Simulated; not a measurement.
Polymorphs of C, each relaxed with the unnamed program at the r²SCAN+D4 level (PAW):

A: I4/mmm
a = 4.358 Å, b = 4.358 Å, c = 2.498 Å, α = 90.00°, β = 90.00°, γ = 90.00°

```json
[
 {"atom": "C", "site": "8h", "symmetry": "m.2m", "x": "0.1803", "y": "0.1803", "z": "0.0000"}
]
```

B: diamond (Fd-3m)
a = 3.5546 Å, b = 3.5546 Å, c = 3.5546 Å, α = 90.00°, β = 90.00°, γ = 90.00°

```tsv
atom	site	symmetry	x	y	z
C	8a	-43m	0.0000	0.0000	0.0000
```

C: P6/mmm
a = 2.4530 Å, b = 2.4530 Å, c = 3.5854 Å, α = 90.00°, β = 90.00°, γ = 120.00°

```json
[
 {"atom": "C", "site": "2c", "symmetry": "-6m2", "x": "0.3333", "y": "0.6667", "z": "0.0000"}
]
```

**Question.** Rank these by energy per atom at 0 K (lowest first), as r²SCAN+D4 gives it.

**Answer.** C (+0 meV/atom), B (+89 meV/atom), A (+309 meV/atom)

**Question.** Give each one's gap.

**Answer.** A 2.65 eV; B 4.37 eV; C no gap.

Built on a structure type that need not be the filed one of that space group: A. Carbon's stable ambient phase, graphite with AB stacking, is not among these: C is graphite with AA stacking, held there by symmetry, B (diamond) is metastable at ambient pressure, and A is a hypothetical phase. All cells were relaxed under the symmetry of their starts (and spin orders); stability against distortions was not tested throughout.

Energies hold the estimated change up to a 700 eV cutoff; steps of a few meV lie near the error of the meshes.

Potentials: the later of the program's two PAW sets.
